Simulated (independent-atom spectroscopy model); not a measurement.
**Simulated characterisation of YbCu₄Au**

Density 11.753 g/cm³ (from a DFT-relaxed cell); formula mass 624 g/mol; mass fractions Yb 27.7 %, Cu 40.7 %, Au 31.6 %.

**Photoelectron survey.** Simulated without chemical shifts from Dirac-Slater cross sections, dipole angular factors and TPP-2M paths; analyser transmission is flat. The TPP-2M gap parameter is set to 0, which shortens the paths if the solid is an insulator. At this photon energy non-dipole terms are ignored and TPP-2M is extrapolated. Listed are full shells bound by more than 14 eV, with kinetic energy above 150 eV and area above 1 % of the strongest (a doublet is listed only if both partners pass the cuts on binding and kinetic energy, and then whole if its stronger partner passes 1 %); Auger lines and the 2s levels of N, O and F are left out, and shallow levels are bands in real solids.

Conditions: photon energy 2984.3 eV, 54.7° between source and analyser.

```tsv
binding energy (eV)	assignment	relative intensity
24.1	Yb 5p3/2	2.4
30.3	Yb 5p1/2	1.3
52.0	Yb 5s	1.3
57.2	Au 5p3/2	4.7
74.2	Au 5p1/2	2.3
75.1	Cu 3p3/2	14.7
77.3	Cu 3p1/2	7.8
83.9	Au 4f7/2	13.1
87.6	Au 4f5/2	10.4
107.2	Au 5s	2.2
122.5	Cu 3s	13.4
182.4	Yb 4d5/2	21.9
191.2	Yb 4d3/2	15.7
335.1	Au 4d5/2	36.2
339.7	Yb 4p3/2	18.0
353.2	Au 4d3/2	25.9
388.7	Yb 4p1/2	8.9
480.5	Yb 4s	7.1
546.3	Au 4p3/2	23.7
642.7	Au 4p1/2	10.5
762.1	Au 4s	8.1
932.7	Cu 2p3/2	100.0
952.3	Cu 2p1/2	52.4
1096.7	Cu 2s	64.0
1528.0	Yb 3d5/2	87.7
1576.0	Yb 3d3/2	61.0
1950.0	Yb 3p3/2	37.8
2173.0	Yb 3p1/2	14.5
2206.0	Au 3d5/2	93.9
2291.0	Au 3d3/2	61.6
2398.0	Yb 3s	8.0
```

**Photon attenuation.** Calculated by the mixture rule from the Elam, Ravel and Sieber tables (narrow beam).

```
hν (keV)  μ/ρ (cm²/g)  half-value layer (mm)  photo (%)  coherent (%)  incoherent (%)
       5        418.4                0.00141       98.6           1.4             0.0
    12.6        151.0                0.00391       98.3           1.7             0.0
      15        114.9                0.00513       98.1           1.8             0.1
   17.48        77.06                0.00765       97.6           2.3             0.1
    25.5        28.45                 0.0207       95.9           3.8             0.3
      30        18.49                 0.0319       94.8           4.7             0.5
    39.8        8.699                 0.0678       92.2           6.6             1.2
      80        2.916                  0.202       89.7           6.4             3.9
     150        1.059                  0.557       84.2           5.9             9.9
     511       0.1148                   5.14       31.5           5.5            62.9
```

**Electron mean free paths.** Calculated: TPP-2M for λ, Dirac partial waves of free atoms for elastic scattering, and the effective attenuation length L = λ(1 − 0.738 ω), ω being the single-scattering albedo. The TPP-2M gap parameter is set to 0, which shortens the paths if the solid is an insulator. Both formulas are extrapolated above 2 keV.

TPP-2M valence count per formula unit: 63; free-electron plasmon energy 31.4 eV.

```
energy (eV)  inelastic λ (nm)  elastic (nm)  transport (nm)  albedo  attenuation length (nm)
        100             0.398         0.290           0.911   0.304                    0.309
        300             0.621         0.439            1.30   0.323                    0.473
        500             0.855         0.576            1.77   0.325                    0.649
        802              1.19         0.732            2.67   0.307                    0.917
       1200              1.59         0.896            4.06   0.282                     1.26
       2000              2.36          1.16            7.38   0.242                     1.94
       5000              4.92          1.94            25.2   0.163                     4.33
       8320              7.50          2.64            53.1   0.124                     6.82
```
